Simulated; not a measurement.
Ca(CdSb)₂ (space group P-3m1)

```xyz
5
Lattice="4.6341 0.0000 0.0000 -2.3171 4.0133 0.0000 0.0000 0.0000 7.4904" Properties=species:S:1:pos:R:3 pbc="T T T"
Ca     0.0000     0.0000     0.0000
Cd     0.0000     2.6755     4.7177
Cd     2.3171     1.3378     2.7727
Sb     0.0000     2.6755     1.7604
Sb     2.3171     1.3378     5.7300
```

The slice is a (0001) plane (indices of the conventional cell) through the point (0.667, 0.333, 0.765) (fractional), spanned by u = [110] and v = [1 -1 0] in vectors of this cell: u (4.63 Å) and v (8.03 Å, at 90° to u). It covers one period; positions are fractions (u, v).

Computed with PBEsol (plane waves to 420 eV, PAW, scalar-relativistic). k mesh 12×12×6. Near the nuclei the fields are pseudised (PAW); where an atom keeps semicore shells as valence, they peak there. Ca(CdSb)2 was relaxed with its symmetry unable to fall. Spin-orbit coupling is left out, though Sb is heavy.

Task: Predict the map of the electron localisation function (ELF) on the slice.

Result: 
```tsv
v \ u	0.00	0.12	0.25	0.38	0.50	0.62	0.75	0.88
0.86	0.49	0.58	0.52	0.15	0.03	0.15	0.52	0.58
0.71	0.21	0.18	0.23	0.38	0.46	0.38	0.23	0.18
0.57	0.18	0.24	0.57	0.32	0.11	0.32	0.57	0.24
0.43	0.11	0.36	0.58	0.32	0.10	0.32	0.58	0.36
0.29	0.06	0.09	0.23	0.29	0.27	0.29	0.23	0.09
0.14	0.48	0.58	0.40	0.18	0.25	0.18	0.40	0.58
0.00	x	0.11	0.49	0.41	0.20	0.41	0.49	0.11
```

Values: electron localisation function (ELF). Points within 0.5 Å of a nucleus are blanked (x), as the pseudised field means little there.
